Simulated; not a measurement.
# SnTeO and its competing phases

The calculation used DFT PBE, scalar-relativistic, plane waves, PAW. All cells share a 420 eV cutoff and Γ-centred k meshes spaced at most about 0.3 Å⁻¹ (about 0.25 or finer for metals, 2π included). No spin polarisation.

Formation energies are uncorrected and refer to the elements' standard structures at the same level (O₂ as a molecule). The references include grey tin.

All energies are static (0 K, no zero-point motion). No dispersion correction is applied, so the spacing and binding between layers, chains or molecules are poorly described (SnTeO P4/mmm). These runs have no spin–orbit coupling, which can matter for Te. The reference form of Te is held partly by dispersion forces, which this level lacks.

The competitors are the elements and 13 reference phases of this chemical system (from databases or known types, among them Sn2O, Sn3O, Sn3O4, Sn3Te, SnO, SnO2, SnTe, SnTe3), relaxed at the same level; other known phases may be missing.

The candidate was reached from: random cell.

```cif
data_structure
_symmetry_space_group_name_H-M 'P4/mmm'
_symmetry_Int_Tables_number 123
_cell_length_a 3.2681
_cell_length_b 3.2681
_cell_length_c 7.7937
_cell_angle_alpha 90.000
_cell_angle_beta 90.000
_cell_angle_gamma 90.000
_cell_volume 83.24
loop_
_atom_site_label
_atom_site_type_symbol
_atom_site_symmetry_multiplicity
_atom_site_Wyckoff_symbol
_atom_site_fract_x
_atom_site_fract_y
_atom_site_fract_z
_atom_site_occupancy
Sn1 Sn 1 a 0.00000 0.00000 0.00000 1
Te1 Te 1 d 0.50000 0.50000 0.50000 1
O1 O 1 c 0.50000 0.50000 0.00000 1
```

Question: Into what would it decompose?

Answer: Its formation energy is -0.321 eV/atom. The lowest competing mixture at this composition is this:

```json
{"phase": "Te", "space group": "-", "source": "element", "share of atoms": "0.1667", "ΔE_f (eV/atom)": "0.000"}
{"phase": "SnO2", "space group": "P4_2/mnm (No. 136)", "source": "Materials Project", "share of atoms": "0.5000", "ΔE_f (eV/atom)": "-1.612"}
{"phase": "SnTe", "space group": "Fm-3m (No. 225)", "source": "Materials Project", "share of atoms": "0.3333", "ΔE_f (eV/atom)": "-0.288"}
```

The mixture lies at -0.902 eV/atom, and the candidate lies 0.58 eV/atom above it. The candidate matches no cell in the subsets of the Crystallography Open Database and the Materials Project at hand. A phase this far over the hull is unlikely to be made.
